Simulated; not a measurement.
Consider the following.

LaNiO$_{3}$:
```
LaNiO3
1.0
    2.70359     1.56092     4.31612
   -2.70359     1.56092     4.31612
    0.00000    -3.12184     4.31612
La Ni O
2 2 6
Direct
  0.25000   0.25000   0.25000
  0.75000   0.75000   0.75000
  0.00000   0.00000   0.00000
  0.50000   0.50000   0.50000
  0.79787   0.25000   0.70213
  0.20213   0.75000   0.29787
  0.70213   0.79787   0.25000
  0.29787   0.20213   0.75000
  0.25000   0.70213   0.79787
  0.75000   0.29787   0.20213
```

This is the PBEsol-relaxed structure. Cartesian axes are those of the cell as given.

**Question.** All from PBEsol in a plane-wave PAW code, unless another level is named. Estimate the bulk modulus (Birch–Murnaghan fit).

**Answer.** 191 GPa.

**Question.** Give the elastic constants (relaxed ions, GPa).

**Answer.** C11 = 240, C12 = 183, C13 = 142, C14 = 39.7, C33 = 315, C44 = 62.5.

**Question.** Next, the highest zone-centre frequency?

**Answer.** 603 cm^-1.

Space group R-3c. The workflow started from a Materials Project entry (that database holds measured and hypothetical structures alike); the Crystallography Open Database files this formula in space group No. 167, but the cells were not matched. Whether it is the stable phase at ambient conditions was not checked. The cell was relaxed with PBEsol under the symmetry of its start; of distortions, only those at the zone centre were tested. The workflow began spin-polarised and lost its moments. No Hubbard U is applied. The compound may be a true metal, but semilocal functionals without U, or a wrong spin order, can also close a gap. As this level gives no gap, shear constants depend on the k-mesh and smearing (Fermi–Dirac, 0.1 eV here). As this level gives no gap, phonon frequencies hold no LO–TO term and depend on the k-mesh and smearing (Fermi–Dirac, 0.1 eV here). On the denser mesh and wider smearing of the elastic run this cell carries a stress of 0.3 GPa. Scalar-relativistic: spin–orbit coupling is off unless named, which matters more the heavier the elements.

Potentials: the later of the program's two PAW sets.
